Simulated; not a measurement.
Input:

Ba$_{2}$NaReO$_{6}$:
```cif
data_Ba2NaO6Re
_chemical_formula_sum 'Na1 Ba2 Re1 O6'
_space_group_name_H-M_alt 'P 1'
_space_group_IT_number 1
_cell_length_a 5.83111
_cell_length_b 5.83111
_cell_length_c 5.83111
_cell_angle_alpha 60.000
_cell_angle_beta 60.000
_cell_angle_gamma 60.000
loop_
_space_group_symop_operation_xyz
  'x, y, z'
loop_
_atom_site_label
_atom_site_type_symbol
_atom_site_fract_x
_atom_site_fract_y
_atom_site_fract_z
_atom_site_occupancy
Na1 Na 0.00000 0.00000 0.00000 1
Ba1 Ba 0.75000 0.75000 0.75000 1
Ba2 Ba 0.25000 0.25000 0.25000 1
Re1 Re 0.50000 0.50000 0.50000 1
O1 O 0.72741 0.72741 0.27259 1
O2 O 0.27259 0.27259 0.72741 1
O3 O 0.27259 0.72741 0.72741 1
O4 O 0.72741 0.27259 0.27259 1
O5 O 0.72741 0.27259 0.72741 1
O6 O 0.27259 0.72741 0.27259 1
```

This is the PBEsol-relaxed structure.

Problem. All from the unnamed program at the PBEsol level (PAW), unless another level is named. Estimate the electronic dielectric constant ε∞ (DFPT).

Solution. 4.48.

Problem. And the Bader charges?

Solution. Na +0.85, Ba +1.58, Re +2.93, O -1.16 e.

Space group Fm-3m. The first step of the workflow began from a Materials Project structure, measured or hypothetical; the Crystallography Open Database files this formula in space group No. 225, but the cells were not matched. Its standing as an ambient phase is unchecked. The PBEsol relaxation kept the symmetry of its start; its stability against distortions is not shown here. No spin polarisation was allowed. Spin–orbit coupling is left out wherever it is not named.

Potentials: the later of the program's two PAW sets.
